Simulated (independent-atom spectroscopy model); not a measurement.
Calculated thin-foil intensities (RBEB ionisation, xraylib yields and rates) for an ideal detector. Only a fixed set of main lines is modelled (Kα, Kβ; from Sc Lℓ, Lη, Lα, Lβ1-4,6,15, Lγ1-3; from Gd Mα and Mβ, which are rough), and Siegbahn partners within 80 eV are merged at their weighted mean. Lines under 0.5 % are left out. Conditions: 200 keV beam, spectrum up to 40 keV.

Question: Which composition gives this spectrum?

```
energy (keV)  relative intensity
       0.677               100.0
       0.678                 2.1
       0.693                0.56
       0.776                23.8
       0.791                 6.8
       0.866                 1.3
       3.313                57.0
       3.590                 6.6
       6.925                28.6
       7.649                 3.9
```

In this model the signal per atom, relative to the largest, is 0.582 for the peak at 0.677, 1.00 for the peak at 6.925, 0.995 for the peak at 3.313.

A. K₃CoF₆
B. KCoF₃
C. K₃Co₂F₇
D. K₂CoF₆

Answer: D. Assignments: 0.677 F Kα1,2, 0.678 Co Lℓ, 0.693 Co Lη, 0.776 Co Lα1,2, 0.791 Co Lβ1, 0.866 Co Lβ3,4, 3.313 K Kα1,2, 3.590 K Kβ1,3, 6.925 Co Kα1,2, 7.649 Co Kβ1,3. Intensity over signal per atom gives F 100.0/0.582 ≈ 170, Co 28.6/1.00 ≈ 29, K 57.0/0.995 ≈ 57, in the ratio 6 : 1 : 2.
